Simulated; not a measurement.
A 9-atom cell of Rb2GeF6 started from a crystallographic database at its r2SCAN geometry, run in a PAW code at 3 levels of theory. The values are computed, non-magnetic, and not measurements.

The PBE+SOC input:
```yaml
crystal:
  lattice:
    - [5.8263740974, 0.0, 0.0]
    - [-2.9131870487, 5.0457879803, 0.0]
    - [0.0, 0.0, 4.7730675316]
  atoms:
    - { symbol: Rb, position: [0.3333333333, 0.6666666667, 0.6987888702] }
    - { symbol: Rb, position: [0.6666666667, 0.3333333333, 0.3012111298] }
    - { symbol: Ge, position: [0.0, 0.0, 0.0] }
    - { symbol: F, position: [0.1481202221, 0.8518797779, 0.2131518219] }
    - { symbol: F, position: [0.1481202221, 0.2962404443, 0.2131518219] }
    - { symbol: F, position: [0.7037595557, 0.8518797779, 0.2131518219] }
    - { symbol: F, position: [0.8518797779, 0.1481202221, 0.7868481781] }
    - { symbol: F, position: [0.2962404443, 0.1481202221, 0.7868481781] }
    - { symbol: F, position: [0.8518797779, 0.7037595557, 0.7868481781] }
kpoints:
  mp_grid: { grid: [6, 6, 6] }
  band_path:
    path:
      - [0.0, 0.0, 0.0]
      - [0.5, 0.0, 0.0]
      - [0.3333333333, 0.3333333333, 0.0]
      - [0.0, 0.0, 0.5]
      - [0.5, 0.0, 0.5]
      - [0.3333333333, 0.3333333333, 0.5]
      - [-0.083333, 0.083333, 0.270833]
    npoints: 1
hamiltonian:
  xc: pbe
scf:
  occupations: { method: fixed }
  n_extra_bands: 12
magnetization:
  noncollinear: true
  spin_orbit: true
output:
  forces: true
  stress: true
  eigenvalues: true
```

Main results, then, where recorded, the levels near the gap in eV from the Fermi energy (columns number the bands from 0), one row a point of the path (Γ, M, K, A, L, H, (-0.083, 0.083, 0.271)):
```
Crystal: 9 atoms, lattice volume = 140.322 Å³
Symmetry: 12 space group operations + 12 with time reversal
Magnetic group: BNS 164.86 (UNI 1316)
```
```
Basis set: ecut = 420 eV, 2751 PW (Γ)
k-points: 34 of 216
SCF 1 converged in 9 iterations: F = -15688.911788 eV  dr2 = 4.76e-8
Free energy (F): -15688.911788 eV
Fermi energy:    1.908891 eV
--- Forces (eV/Å), atoms counted from 1 ---
  atom   1  Rb      0.00000      0.00000    -0.00192
  atom   2  Rb      0.00000      0.00000      0.00192
  atom   3  Ge      0.00000      0.00000      0.00000
  atom   4  F       0.40419    -0.23336      0.30742
  atom   5  F       0.00000      0.46672      0.30742
  atom   6  F     -0.40419    -0.23336      0.30742
  atom   7  F     -0.40419      0.23336    -0.30742
  atom   8  F       0.40419      0.23336    -0.30742
  atom   9  F       0.00000    -0.46672    -0.30742
--- Stress (GPa, compression-positive) ---
        4.576199       0.000000       0.000000
        0.000000       4.576199       0.000000
        0.000000       0.000000       4.404239
  P = ⅓ Tr σ = 4.5189 GPa (45.189 kbar)
```
```tsv
band_68	band_69	band_70	band_71	band_72	band_73	band_74	band_75	band_76	band_77	band_78	band_79
-0.061	-0.061	-0.026	-0.026	-0.009	-0.009	6.338	6.338	9.999	9.999	10.278	10.278
-0.184	-0.184	-0.149	-0.149	-0.046	-0.046	7.564	7.564	9.411	9.411	10.521	10.521
-0.189	-0.189	-0.124	-0.124	-0.115	-0.115	7.709	7.709	9.950	9.950	9.959	9.959
-0.161	-0.161	-0.038	-0.038	-0.013	-0.013	7.446	7.446	9.740	9.740	10.128	10.128
-0.288	-0.288	-0.176	-0.176	-0.037	-0.037	7.804	7.804	10.590	10.590	10.695	10.695
-0.288	-0.288	-0.122	-0.122	-0.105	-0.105	7.864	7.864	10.751	10.751	10.753	10.753
-0.119	-0.119	-0.027	-0.027	-0.001	-0.001	6.996	6.996	9.698	9.698	10.239	10.239
```

With PBE+SOC the valence top lies at Γ–A (0.67 of the way from Γ) and the conduction bottom at Γ, 6.34 eV higher; the smallest vertical gap, at Γ, is 6.35 eV. Least and direct gap differ so little that the kind isn't settled.

**Question.** In the first input these blocks are replaced (the band path and keys that only write files left aside):
```yaml
kpoints:
  mp_grid: { grid: [6, 6, 4] }
hamiltonian:
  xc: hse06
scf:
  occupations: { method: fixed }
  n_extra_bands: 6
```
(magnetization left out)
What comes out?

**Answer.**
```
Basis set: ecut = 420 eV, 2751 PW (Γ)
k-points: 24 of 144
SCF 1 stopped early in 2 iterations: F = -15687.778599 eV  dr2 = 7.29e-5
Exchange kernel: α = 0.2500, screened, ω = 0.2079 Å⁻¹, Wigner–Seitz truncation, v(0) = 1046.0641 eV·Å³, q-mesh 6×6×4
SCF 2 stopped early in 6 iterations: F = -15692.787726 eV  dr2 = 7.89e-6
hybrid outer 1: dexx = +2.603e-2 eV, tail = 9.52e-5 eV
SCF 3 converged in 5 iterations: F = -15692.788172 eV  dr2 = 2.25e-9
hybrid outer 2: dexx = +1.159e-6 eV, tail = 3.45e-8 eV, Δε = 6.97e-3 eV, ΔF = 1.47e-2 eV/Å
SCF 4 converged in 2 iterations: F = -15692.788172 eV  dr2 = 1.82e-10
hybrid outer 3: dexx = +9.542e-10 eV, tail = 4.66e-10 eV, Δε = 7.43e-5 eV, ΔF = 2.49e-4 eV/Å
Free energy (F): -15692.788172 eV
Fermi energy:    0.137017 eV
--- Forces (eV/Å), atoms counted from 1 ---
  atom   1  Rb      0.00000      0.00000    -0.00282
  atom   2  Rb      0.00000      0.00000      0.00282
  atom   3  Ge      0.00000      0.00000      0.00000
  atom   4  F     -0.08508      0.04912    -0.08174
  atom   5  F       0.00000    -0.09825    -0.08174
  atom   6  F       0.08508      0.04912    -0.08174
  atom   7  F       0.08508    -0.04912      0.08174
  atom   8  F     -0.08508    -0.04912      0.08174
  atom   9  F       0.00000      0.09825      0.08174
--- Stress (GPa, compression-positive) ---
        0.950199       0.000000       0.000000
        0.000000       0.950199       0.000000
        0.000000       0.000000       0.956190
  P = ⅓ Tr σ = 0.9522 GPa (9.522 kbar)
```
```tsv
band_34	band_35	band_36	band_37	band_38	band_39
-0.039	-0.012	-0.012	8.695	12.312	12.841
-0.154	-0.149	-0.042	10.105	11.687	12.831
-0.167	-0.117	-0.117	10.284	12.243	12.243
-0.151	-0.018	-0.018	9.975	12.045	12.452
-0.269	-0.173	-0.033	10.393	12.903	13.020
-0.265	-0.113	-0.113	10.468	13.063	13.063
-0.105	-0.015	0.001	9.426	12.066	12.552
```
Least and direct gap differ so little that the kind isn't settled. With the atoms held, the mean pressure is +1.0 GPa (compression positive). (The program warns that its thresholds are loose for a hybrid's stress.)

PBE0. Against the first input these blocks differ (the band path and keys that only write files left aside):
```yaml
kpoints:
  mp_grid: { grid: [6, 6, 4] }
hamiltonian:
  xc: pbe0
scf:
  occupations: { method: fixed }
  n_extra_bands: 6
```
(magnetization left out)

```
Basis set: ecut = 420 eV, 2751 PW (Γ)
k-points: 24 of 144
SCF 1 stopped early in 2 iterations: F = -15687.776791 eV  dr2 = 7.19e-5
Exchange kernel: α = 0.2500, full range, Wigner–Seitz truncation, v(0) = 24810.3087 eV·Å³, q-mesh 6×6×4
SCF 2 stopped early in 6 iterations: F = -15693.127034 eV  dr2 = 4.35e-6
hybrid outer 1: dexx = +3.209e-2 eV, tail = 1.14e-4 eV
SCF 3 converged in 4 iterations: F = -15693.127692 eV  dr2 = 2.82e-9
hybrid outer 2: dexx = +1.969e-6 eV, tail = 5.18e-8 eV, Δε = 6.44e-3 eV, ΔF = 1.37e-2 eV/Å
SCF 4 converged in 2 iterations: F = -15693.127692 eV  dr2 = 3.09e-10
hybrid outer 3: dexx = +9.301e-10 eV, tail = 8.46e-10 eV, Δε = 7.32e-5 eV, ΔF = 2.38e-4 eV/Å
Free energy (F): -15693.127692 eV
Fermi energy:    -0.276836 eV
--- Forces (eV/Å), atoms counted from 1 ---
  atom   1  Rb      0.00000      0.00000    -0.00062
  atom   2  Rb      0.00000      0.00000      0.00062
  atom   3  Ge      0.00000      0.00000      0.00000
  atom   4  F     -0.08237      0.04755    -0.08029
  atom   5  F       0.00000    -0.09511    -0.08029
  atom   6  F       0.08237      0.04755    -0.08029
  atom   7  F       0.08237    -0.04755      0.08029
  atom   8  F     -0.08237    -0.04755      0.08029
  atom   9  F       0.00000      0.09511      0.08029
--- Stress (GPa, compression-positive) ---
        0.912842       0.000000       0.000000
        0.000000       0.912842       0.000000
        0.000000       0.000000       0.936508
  P = ⅓ Tr σ = 0.9207 GPa (9.207 kbar)
```
```tsv
band_34	band_35	band_36	band_37	band_38	band_39
-0.038	-0.012	-0.012	9.468	13.104	13.630
-0.155	-0.150	-0.043	10.891	12.475	13.627
-0.168	-0.118	-0.118	11.071	13.034	13.034
-0.151	-0.018	-0.018	10.759	12.832	13.241
-0.270	-0.175	-0.034	11.180	13.695	13.810
-0.266	-0.114	-0.114	11.255	13.854	13.854
-0.105	-0.015	0.001	10.206	12.854	13.341
```

With PBE0 the valence top lies at k = (-0.083, 0.083, 0.271) and the conduction bottom at Γ, 9.47 eV higher; the smallest vertical gap, at Γ, is 9.48 eV. Least and direct gap differ so little that the kind isn't settled. The mean pressure at these positions is +0.9 GPa, compression counted positive. The stress of a hybrid is loosely converged here.

The hybrids run on coarser meshes, which limits their stresses and small splittings of levels.

Totals of different functionals, or with and without spin-orbit coupling, can't be compared.

Only the levels marked +SOC include spin-orbit coupling.

Run times: 6 timed runs behind this (inputs of 9 atoms) took 8.5 s to 2.2 min of wall time each (median 39 s), on 2 threads of AMD EPYC 7R13 (Zen 3), plus one NVIDIA H100 GPU for 3 of the runs. Among them: PBE band structure, 8.5 s on 2 threads; r2SCAN relaxation, 39 s on 2 threads; PBE relaxation, 39 s on 2 threads; PBE0 single point, 89 s on one NVIDIA H100 GPU, with 2 threads; HSE06 single point, 2.2 min on one NVIDIA H100 GPU, with 2 threads. This isn't a like-for-like benchmark. The hosts were shared with other jobs. The program was a development build.
